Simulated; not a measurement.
SnTe in R3m

```cif
data_Sn3Te3
_chemical_formula_sum 'Sn3 Te3'
_space_group_name_H-M_alt 'R3m :H'
_space_group_IT_number 160
_space_group_name_Hall 'R 3 -2"'
_cell_length_a 4.49008
_cell_length_b 4.49008
_cell_length_c 11.32175
_cell_angle_alpha 90.000
_cell_angle_beta 90.000
_cell_angle_gamma 120.000
loop_
_atom_site_label
_atom_site_type_symbol
_atom_site_symmetry_multiplicity
_atom_site_Wyckoff_symbol
_atom_site_fract_x
_atom_site_fract_y
_atom_site_fract_z
_atom_site_occupancy
Sn1 Sn 3 a 0.00000 0.00000 0.76139 1
Te1 Te 3 a 0.00000 0.00000 0.23861 1
```

Problem. Describe the stacking of atomic layers parallel to (001) and the surface mesh of an ideal cut.

Solution. Surface mesh 4.490 Å × 4.490 Å, angle 120.0°, area 17.46 Å². The stacking repeats (up to a lateral shift) every 3.774 Å. Layers (atoms within 0.1 Å grouped), per mesh:

```
layer  height (Å)  atoms  gap to next (Å)
-----  ----------  -----  ---------------
1            0.00     Sn             1.63
2            1.63     Te             2.14
```

Cell and atoms are relaxed ones (r2SCAN, not spin-polarised, no dispersion term). This is a model phase: the elements were set into a structure type, and it need not exist. Analysis: spglib and pymatgen, 0.01 Å.
